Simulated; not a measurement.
# How much does the functional matter for the cell of Sc2Si2Pt3?

The starting cell is an entry of the Crystallography Open Database, a measured cell (2010, 298 K):

```xyz
14
Lattice="6.3488 0.0000 0.0000 0.0000 8.6803 0.0000 0.0000 0.0000 4.0324" Properties=species:S:1:pos:R:3 pbc="T T T"
Sc    2.4824    1.4743    0.0000
Sc    3.8664    7.2060    0.0000
Sc    5.6568    2.8659    0.0000
Sc    0.6920    5.8144    0.0000
Si    0.4781    1.3029    2.0162
Si    5.8707    7.3774    2.0162
Si    3.6525    3.0372    2.0162
Si    2.6963    5.6431    2.0162
Pt    1.2152    3.5878    2.0162
Pt    5.1336    5.0925    2.0162
Pt    4.3896    0.7523    2.0162
Pt    1.9592    7.9280    2.0162
Pt    0.0000    0.0000    0.0000
Pt    3.1744    4.3402    0.0000
```

Atoms and cell were relaxed at zero pressure with plane-wave PAW DFT (one set of PAW datasets, made under PBE, for all functionals; 420 eV, r2SCAN 500 eV; 5×3×7 Γ-centred mesh, fermi-dirac occupations of width 0.100 eV; no spin polarisation, no spin-orbit coupling, no dispersion correction), keeping the symmetry (Pbam, No. 55).

Problem. How do the functionals compare with each other and with the entry?

Solution. The relaxed conventional cells:

```
functional  a (Å)  b (Å)  c (Å)  volume (Å³/atom)
       LDA  6.285  8.588  3.998             15.41
    PBEsol  6.336  8.647  4.029             15.77
       PBE  6.420  8.733  4.069             16.30
    r2SCAN  6.386  8.678  4.054             16.05
 the entry  6.349  8.680  4.032             15.87
```

LDA gives the smallest volume and PBE the largest, 5.7 % more, the usual order, since LDA overbinds and PBE's gradient terms loosen the lattice. Against the entry's volume: LDA -2.9 %, PBEsol -0.7 %, PBE +2.7 %, r2SCAN +1.1 %; PBEsol and r2SCAN come about as near.

Caveats: each relaxation keeps the start's symmetry, so a distorted cell may lie lower; computed cells are at 0 K with fixed nuclei, while the entry holds thermal expansion, often some tenths of a per cent in volume and more in soft crystals.

Timing: 5 timed runs behind this (inputs of 14 atoms) took 17 to 56 s of wall time each (median 22 s), on 4 threads of AMD EPYC 9R45 (Zen 5). Launch command: `dft run input.yaml --threads 4 --pin off --max-ram 10240MiB --backend cpu --events-out ev --progress --plain --runs-dir out`. The hosts were shared with other jobs. The program was a development build.
